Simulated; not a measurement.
Relaxed CoPtO$_{2}$ (delafossite type, space group R-3m):

```
CELL_PARAMETERS angstrom
      1.42684     0.82379     5.96805
     -1.42684     0.82379     5.96805
      0.00000    -1.64757     5.96805
ATOMIC_POSITIONS crystal
  Pt 0.00000 0.00000 0.00000
  Co 0.50000 0.50000 0.50000
  O  0.11235 0.11235 0.11235
  O  0.88765 0.88765 0.88765
```

In each cell atom 3 (O, nearest neighbour Co at 1.913 Å; its periodic images, 2.9 Å or more away, move with it) moves by s·(0.707, 0.707, 0.000) (along Cartesian [110]), the rest being held.

Level of theory: PBE (plane waves to 420 eV, PAW, scalar-relativistic). k mesh 13×13×13 (Γ-centred), Fermi-Dirac smearing 0.05 eV. E stands for the smeared free energy. With partly filled bands, energies and forces of such displacements shift with the k mesh and the smearing. On this mesh the relaxed cell isn't quite at rest: it carries a pressure of -0.2 GPa (compression positive) at the zero of the scan. CoPtO2 is run without spin polarisation and with no Hubbard U. CoPtO2 was placed on the delafossite prototype; in this space group it isn't among the measured cells at hand, so whether it has been observed is unchecked. CoPtO2 was relaxed with its symmetry unable to fall. Spin-orbit coupling is left out, though Pt is heavy. ΔE is measured from the undisplaced structure. The last digit holds for this mesh only.

| s (Å) | ΔE (meV/cell) |
|---|---|
| -0.570 | 3192.9 |
| -0.456 | withheld |
| -0.342 | 1067.0 |
| -0.228 | 452.9 |
| -0.114 | 108.2 |
| 0.000 | 0.0 |
| 0.114 | 98.5 |
| 0.228 | 372.4 |
| 0.342 | 778.0 |
| 0.456 | 1246.0 |
| 0.570 | 1701.4 |

Problem. Fit a polynomial form (powers 2, 3, 4) to the given rows and predict ΔE at s = -0.456.

Solution. Least squares on the 10 given rows: ΔE = (8126)·s² + (-3989)·s³ + (-1809)·s⁴, in meV/cell with s in Å; root-mean-square residual 9.49 meV/cell. At -0.456 the fit gives 1989.7 meV/cell; the calculation gives 1979.7 meV/cell, so the interpolation is off by 10.0 (+0.5 %). The quadratic term alone would give 1689.7 meV/cell.

(For displaced atoms, the force is minus the slope of the energy, and its curvature is a force constant, which sets phonon frequencies.)
